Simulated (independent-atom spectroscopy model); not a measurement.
## X-ray fluorescence of NaAu₂

Material: NaAu₂, density 11.729 g/cm³ (from a cell in the Crystallography Open Database). Calculated with the Sherman equation for a thick sample under monochromatic light: primary fluorescence only, ideal detector. Only a fixed set of main lines is modelled (Kα, Kβ; from Sc Lℓ, Lη, Lα, Lβ1-4,6,15, Lγ1-3; from Gd Mα and Mβ, which are rough), and Siegbahn partners within 80 eV are merged at their weighted mean. Lines under 1 keV or 0.3 % are left out.

Conditions: 15 keV photons, incidence 90°, take-off 30° from the surface.

```csv
energy (keV),assignment,relative intensity,depth (μm)
2.121,"Au Mα1,2",2.8,0.39
2.203,Au Mβ,1.8,0.42
8.494,Au Lℓ,4.5,1.7
9.628,Au Lα2,11.2,2.1
9.713,Au Lα1,100.0,2.1
10.309,Au Lη,1.8,2.3
11.160,Au Lβ6,1.7,2.6
11.205,Au Lβ4,6.1,2.6
11.443,Au Lβ1,77.8,2.7
11.583,"Au Lβ2,15",26.6,2.7
11.610,Au Lβ3,7.3,2.8
13.382,Au Lγ1,11.6,2.1
13.709,Au Lγ2,1.2,2.1
13.807,Au Lγ3,1.3,1.8
```

The depth is the 1/e sampling depth of each line in this geometry.

No peak is listed for Na: its lines are not excited, lie outside the range or fall under the cut.
